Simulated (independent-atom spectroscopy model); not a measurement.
## EuCd: electron backscattering and penetration

Material: EuCd, density 7.307 g/cm³ (from a DFT-relaxed cell). Simulated by single-scattering Monte Carlo in a thick homogeneous target (6000 tracks per energy, so values carry statistical noise): Dirac partial-wave elastic cross sections of free atoms and continuous slowing down by the Joy-Luo formula, without straggling or secondary electrons. Tracks are followed down to 3 % of the beam energy or 100 eV, whichever is larger.

Input settings:

```yaml
task: "sem"
elements: ["Eu", "Cd"]
counts: [1, 1]
density: 7.307   # g/cm^3
beam_energy: [5, 7, 25]   # keV
tilt: 30   # deg
```

Beam tilt 30° from the normal.

```
beam (keV)  backscatter coefficient  mean exit energy / beam energy  depth holding 99 % of tracks (nm)  median deposition depth (nm)  radius holding 90 % of exits (nm)
         5                     0.45                            0.74                                160                            42                                 79
         7                     0.44                            0.76                                250                            70                                130
        25                     0.46                            0.76                               1800                           520                               1000
```

Run: 1.1 s of CPU time on 1 thread of Intel(R) Xeon(R) Processor @ 2.60GHz (shared host), peak memory 0.87 GiB.
